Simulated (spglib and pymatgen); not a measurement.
ZnCu₂GeS₄: a form to analyse

Consider the following.

```
CELL_PARAMETERS angstrom
     -2.63429     2.63429     5.29582
      2.63429    -2.63429     5.29582
      2.63429     2.63429    -5.29582
ATOMIC_POSITIONS crystal
  Zn 0.00000 0.00000 0.00000
  Cu 0.25000 0.75000 0.50000
  Cu 0.75000 0.25000 0.50000
  Ge 0.50000 0.50000 0.00000
  S  0.87012 0.87012 0.48554
  S  0.12988 0.61542 0.00000
  S  0.38458 0.38458 0.51446
  S  0.61542 0.12988 0.00000
```

Reduce this cell to its standard setting and name the space group.

Tetragonal, point group -42m, Pearson symbol tI16; the primitive cell holds 8 atoms. Sites, in one of the equivalent choices of origin:

Space group I-42m (No. 121); a = 5.269 Å, b = 5.269 Å, c = 10.592 Å, α = 90.00°, β = 90.00°, γ = 90.00°

```json
[
 {"atom": "Zn", "site": "2a", "symmetry": "-42m", "x": "0.0000", "y": "0.0000", "z": "0.0000"},
 {"atom": "Cu", "site": "4d", "symmetry": "-4..", "x": "0.0000", "y": "0.5000", "z": "0.2500"},
 {"atom": "Ge", "site": "2b", "symmetry": "-42m", "x": "0.0000", "y": "0.0000", "z": "0.5000"},
 {"atom": "S", "site": "8i", "symmetry": "..m", "x": "0.2572", "y": "0.2572", "z": "0.1273"}
]
```

Coordinates from mp-6408 of the Materials Project (computed, not measured). By spglib and pymatgen, symprec 0.01 Å.
